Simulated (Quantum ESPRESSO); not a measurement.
```
Ba2NbScO6
1.0
    0.00000     4.10273     4.22705
    4.10273     0.00000     4.22705
    4.10273     4.10273     0.00000
Ba Sc Nb O
2 1 1 6
Direct
  0.25000   0.25000   0.25000
  0.75000   0.75000   0.75000
  0.50000   0.50000   0.50000
  0.00000   0.00000   0.00000
  0.75645   0.24355   0.24355
  0.24355   0.75645   0.75645
  0.24355   0.75645   0.24355
  0.75645   0.24355   0.75645
  0.24077   0.24077   0.75923
  0.75923   0.75923   0.24077
```
The cell was made here from a computed Materials Project entry: strained by +2 % along the cube axis and by -1 % across it, atoms relaxed (PBE without dispersion, pw.x of a modified build of Quantum ESPRESSO, symmetry kept). The parent is Ba2ScNbO6 in Fm-3m; whether this form has been observed was not checked. Stability against distortions was not tested. The run has no spin polarisation.

A lattice sum over point charges, one formal value an element (Ba +2, Sc +3, Nb +5, O -2), with no Sternheimer factor, costs far less than a self-consistent run. Taken along the main axis of each site's self-consistent tensor, it gives:

```
site                   V along that axis, point charges (a.u.)
---------------------  ---------------------------------------
Ba (atoms 1, 2)                                          0.000
Sc (atom 3)                                              0.014
Nb (atom 4)                                              0.008
O1 (atoms 5, 6, 7, 8)                                   -0.095
O2 (atoms 9, 10)                                         0.169
```

**Question.** How do the values of a PBE PAW density (pw.x of Quantum ESPRESSO, JTH datasets) with the all-electron reconstruction of Petrilli and co-workers compare?

**Answer.** 
```csv
site,"Vzz, PAW (a.u.)",PAW over point charges
Ba,0.042,–
Sc,0.300,21
Nb,0.416,49
O1,0.059,-0.6
O2,0.091,0.5
```
Along that axis the sign differs on O1.  Cores are frozen. Against all-electron runs on small test molecules, this scheme's |Vzz| missed by −11 % on Sc, −2 to +6 % on O. Ba, Nb had no test against all-electron runs. Spin–orbit coupling is left out, a limit on Ba.
